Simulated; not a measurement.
The cell whose phonons are given is a generated cell of BePd: the first start was made by placing the elements on the sites of a structure type, and the end was not matched to a known phase here, so it may be hypothetical.

Phonons of a relaxed structure of BePd by density-functional perturbation theory (low response-accuracy setting, no LO–TO term) at Γ and zone-boundary points with q components 0 or ½ of the primitive reciprocal vectors. These are PBEsol (plane waves to 420 eV, PAW, scalar-relativistic) values and carry that method's errors. Γ-centred k-mesh 18×18×14, Fermi–Dirac smearing 0.05 eV. The values are rounded to 5 cm⁻¹; in metals and narrow-gap cells they move by 10 % and more with mesh and smearing.

```
BePd
1.0
    1.40601    -4.26159     0.00000
    1.40601     4.26159     0.00000
    0.00000     0.00000     3.68206
Be Pd
2 2
Cartesian
  1.40601  -3.57103   0.92051
  1.40601   3.57103   2.76154
  1.40601  -1.23195   0.92051
  1.40601   1.23195   2.76154
```

Space group Cmcm (No. 63).

```
q                                 wavenumbers (cm⁻¹; i marks imaginary)
-----------  ----------------------------------------------------------
Γ                   0 (×3), 125, 150, 165, 365, 375, 410, 440, 505, 540
S (½, 0, 0)  110, 130 (×2), 140, 200, 215, 380, 430 (×2), 450, 495, 555
Y (½, ½, 0)    55, 95, 110, 115, 135, 170, 355, 365, 410, 495, 515, 535
Z (0, 0, ½)  110 (×2), 115 (×2), 145 (×2), 395 (×2), 435 (×2), 555 (×2)
```

No instability shows at these points (nothing beyond 15i cm⁻¹, the threshold used here). Other wavevectors were not sampled, so this does not prove stability.

No spin polarisation in the result.
